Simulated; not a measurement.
MnS (nearly rock salt, R-3m) at seven volumes, DFT-r²SCAN with PAW potentials, shape and atoms relaxed at each. One row is withheld.

```
V (Å³/atom)  P (GPa)
-----------  -------
15.702          9.44
16.219          5.82
16.737          2.69
17.254         -0.01
17.772         -2.35
18.290             ?
18.807         -6.12
```

Question: Fit the shown pressures and predict the withheld one.

Answer: P = (3/2)B₀(x^(7/2) − x^(5/2))[1 + (3/4)(B′ − 4)(x − 1)] with x = (V₀/V)^(2/3). Least squares on the six rows gives V₀ = 17.252 Å³/atom, B₀ = 83.7 GPa, B′ = 3.84. At V = 18.290, x = 0.9618 and P = -4.37 GPa. The run itself gave -4.37 GPa.

The cell lies within 0.08 Å of space group Fm-3m (rock salt), so the lower symmetry may be a remainder of the relaxation or due to the spin order. The cell was relaxed with r²SCAN under the symmetry of its start, as lowered by the spin order. Magnetic state: antiferromagnetic, chosen from 3 collinear starts compared on coarse meshes (ties went to the first, and starts can fall back to one state), not a proven ground state. Other orbital occupations within this spin state were not tried. No Hubbard U is applied.

Potentials: the later of the program's two PAW sets.
